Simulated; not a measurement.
According to LDA (plane waves, PAW), WS2 in the trigonal phase (R3m; W on 3a, S on 3a, S on 3a) relaxes to a = 3.130 Å, c = 18.178 Å. W has 6 nearest neighbours from 2.39 Å (trigonal prismatic); S on 3a has 3 nearest neighbours from 2.39 Å (trigonal pyramidal); S on 3a has 3 nearest neighbours from 2.39 Å (trigonal pyramidal). Its formation energy from the elements is -92 kJ/mol of atoms, with no fitted shifts.

The Kohn–Sham gap is 0.86 eV (indirect). Electrons at the band edge weigh 0.41, 0.56, 0.56 mₑ (principal values). The hole mass is 0.59, 0.59, 0.77 mₑ (principal values).

The relaxed-ion elastic constants in GPa are C11 = 263, C12 = 58.1, C13 = 14.6, C14 = 4.4, C33 = 43.9, C44 = 19.6. The elastic constants imply a Debye temperature near 306 K. Without the LO–TO term the highest mode at Γ lies at 438 cm^-1.

The first step of the workflow began from a Materials Project structure, measured or hypothetical; the Crystallography Open Database files this formula in space group No. 160, but the cells were not matched. It is not the phase usual at ambient conditions (space group No. 194). The cell was relaxed with LDA under the symmetry of its start; its stability against distortions is not shown here. No spin polarisation was allowed. A crystal of weakly bound layers computed without a dispersion correction: the cell and the soft elastic constants depend strongly on that. The references are the lowest solids computed at this level, not always the standard phases. Scalar-relativistic: spin–orbit coupling is off unless named, which matters more the heavier the elements.

Potentials: the earlier of the program's two PAW sets. The files were generated under PBE; for other functionals the program regenerates the frozen cores, and for LDA and PBEsol the local potential too.
